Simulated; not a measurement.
Ag (β-Sn type, I4_1/amd) at seven volumes, PBEsol in a plane-wave PAW code, shape and atoms relaxed at each. One row is withheld.

```
V (Å³/atom)  P (GPa)
-----------  -------
16.751         11.81
17.303             ?
17.855          3.18
18.408         -0.01
18.960         -2.63
19.512         -4.77
20.064         -6.51
```

Task: Fit the shown pressures and predict the withheld one.

Result: P = (3/2)B₀(x^(7/2) − x^(5/2))[1 + (3/4)(B′ − 4)(x − 1)] with x = (V₀/V)^(2/3). Least squares on the six rows gives V₀ = 18.405 Å³/atom, B₀ = 96.2 GPa, B′ = 5.63. At V = 17.303, x = 1.0420 and P = 7.07 GPa. The run itself gave 7.07 GPa.

The start of the workflow was typed in or built on a structure type; neither database checked (COD, Materials Project) lists it. It is not the phase usual at ambient conditions (space group No. 225). The PBEsol relaxation kept the symmetry of its start; of distortions, only those at the zone centre were tested. No spin polarisation was allowed.

Potentials: the earlier of the program's two PAW sets. The files were generated under PBE; for other functionals the program regenerates the frozen cores, and for LDA and PBEsol the local potential too.
